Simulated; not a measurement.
In HSE06 (plane waves, PAW), NaMgF₃ in the cubic perovskite structure (Pm-3m) relaxes to a = 3.907 Å. Na has 12 nearest neighbours from 2.76 Å (cuboctahedral); Mg has 6 nearest neighbours from 1.95 Å (octahedral).

It is gapped at this level: 8.27 eV (indirect). The valence maximum lies at R and the conduction minimum at Γ.

The bulk modulus is 75.6 GPa. Bader charges are Na +0.93, Mg +1.79, F -0.91 e.

The first step of the workflow began from a Materials Project structure, measured or hypothetical; the Crystallography Open Database copy checked does not list it. COD files the formula under space group No. 62, so this cell is another polymorph or a model. Its standing as an ambient phase is unchecked. The HSE06 relaxation kept the symmetry of its start; its stability against distortions is not shown here. The hybrid was solved on a coarse mesh, the path and, where they were found, the r²SCAN edge points; its band edges are the extreme levels among these.

Potentials: the later of the program's two PAW sets.
